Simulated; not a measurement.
## Data sheet: Mn3GeN (DFT)

Mn₃GeN:
```
CELL_PARAMETERS angstrom
      3.71675     0.00000     0.00000
      0.00000     3.71675     0.00000
      0.00000     0.00000     3.71675
ATOMIC_POSITIONS crystal
  Ge 0.00000 0.00000 0.00000
  N  0.50000 0.50000 0.50000
  Mn 0.50000 0.50000 0.00000
  Mn 0.50000 0.00000 0.50000
  Mn 0.00000 0.50000 0.50000
```
The run is spin-polarised; directions of the spins, atom by atom: 0 0 ↑ ↑ ↑.

Space group Pm-3m (No. 221), anti-perovskite; conventional cell a = b = c = 3.7167 Å, α = β = γ = 90.00°.

Method: plane-wave PAW PBEsol. Structure relaxed to zero pressure with the same functional. Other levels are named where they apply.

Cell and energy:

- Volume per atom = 10.27 Å³
- Density = 8.13 g/cm³
- Formation energy from the elements (no fitted shifts) = -0.29 eV/atom

Electronic structure:

* **Electronic character**: metallic (no gap)
* **Density of states at the Fermi level**: 0.88 states/eV per atom (mean over ±0.08 eV)

Magnetism:

- Magnetic order: ferromagnetic
- Net moment: 0.42 μB per atom

Mechanics:

- Bulk modulus (Birch–Murnaghan fit): 2620 kbar
- Pressure derivative B′: 5.4

The start of the workflow was typed in or built on a structure type; neither database checked (COD, Materials Project) lists it. Its standing as an ambient phase is unchecked. The PBEsol relaxation kept the symmetry of its start; its stability against distortions is not shown here. Spin order of the final state: ferromagnetic, chosen from 4 collinear starts compared on coarse meshes (ties went to the first, and starts can fall back to one state), not a proven ground state. The volume moved by -16 % from the start of the relaxation. No Hubbard U is applied. Point labels and valley counts follow the cell and symmetry of the run, lower than the named group. The references are the lowest solids computed at this level, not always the standard phases (solids in place of the gases). Scalar-relativistic: spin–orbit coupling is off unless named, which matters more the heavier the elements.

Potentials: the earlier of the program's two PAW sets. The files were generated under PBE; for other functionals the program regenerates the frozen cores, and for LDA and PBEsol the local potential too.
